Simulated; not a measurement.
BeTe:
```yaml
crystal:
  lattice:
    - [3.96809, 0.00000, 0.00000]
    - [-1.98404, 3.43646, 0.00000]
    - [0.00000, 0.00000, 6.54627]
  atoms:
    - { symbol: Be, position: [0.66667, 0.33333, 0.99947] }
    - { symbol: Be, position: [0.33333, 0.66667, 0.49947] }
    - { symbol: Te, position: [0.66667, 0.33333, 0.62573] }
    - { symbol: Te, position: [0.33333, 0.66667, 0.12573] }
```

This is the HSE06-relaxed structure.

Task: All from DFT-HSE06 with PAW potentials, unless another level is named. Predict the Bader charges.

Result: Be +1.53, Te -1.53 e.

Space group P6_3mc (wurtzite). A made-up cell: these elements were put on the sites of a structure type; the Crystallography Open Database copy checked does not list it. COD files the formula under space group No. 216, so this cell is another polymorph or a model. Whether it is the stable phase at ambient conditions was not checked. The cell was relaxed with HSE06 under the symmetry of its start; its stability against distortions is not shown here. Scalar-relativistic: spin–orbit coupling is off unless named, which matters more the heavier the elements.

Potentials: the later of the program's two PAW sets.
